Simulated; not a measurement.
Crystals of one structure type (rock salt), relaxed and computed with an electronic-structure code at the LDA level (PAW).

```
crystal  a (Å)  gap (eV)  Θ_D (K)  highest Γ mode, no LO–TO term (cm⁻¹)  ΔH_f (eV/atom)  G_Hill (GPa)
-------  -----  --------  -------  ------------------------------------  --------------  ------------
MgO          …         …        …                                     …               …             …
CaO      4.708      3.45      691                                   290           -3.20          87.0
SrO      5.064      3.12      453                                   216           -2.93          64.0
BaO      5.434      1.68      306                                    86           -2.69          39.7
```

Complete the blanks.


- MgO, a (Å): 4.159
- MgO, gap (eV): 5.03
- MgO, Θ_D (K): 956
- MgO, highest Γ mode, no LO–TO term (cm⁻¹): 408
- MgO, ΔH_f (eV/atom): -2.91
- MgO, G_Hill (GPa): 136

All cells were relaxed under the symmetry of their starts (and spin orders); stability against distortions was not tested throughout. Spin–orbit coupling is left out wherever it is not named.

Potentials: the later of the program's two PAW sets.

Formation energies count from the lowest solids of the elements computed at the same level, not from gases.
